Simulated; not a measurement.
Bi₂LiTe₃ (P-3m1), relaxed with PBE+D3(BJ) (plane waves, PAW): a = b = 4.5591 Å, c = 9.9963 Å, α = β = 90.00°, γ = 120.00°.

- ΔH_f (eV/atom): -0.33

**Question.** The same phase is relaxed and computed with r²SCAN+D4 in the same code. What are the cell and these values now?

**Answer.** a = 4.598 Å, b = 4.598 Å, c = 10.234 Å, α = 90.00°, β = 90.00°, γ = 120.00°.

- ΔH_f (eV/atom): -0.36

Constructed cells (a structure type filled with these elements, in neither database checked): Bi2LiTe3, P-3m1 (Te on 2d, Bi on 2d, Te on 1a, Li on 1b). All cells were relaxed under the symmetry of their starts (and spin orders); stability against distortions was not tested throughout. Spin–orbit coupling is left out wherever it is not named.

Potentials: the later of the program's two PAW sets.

The program is a plane-wave DFT code.

Formation energies count from the lowest solids of the elements computed at the same level, not from gases.
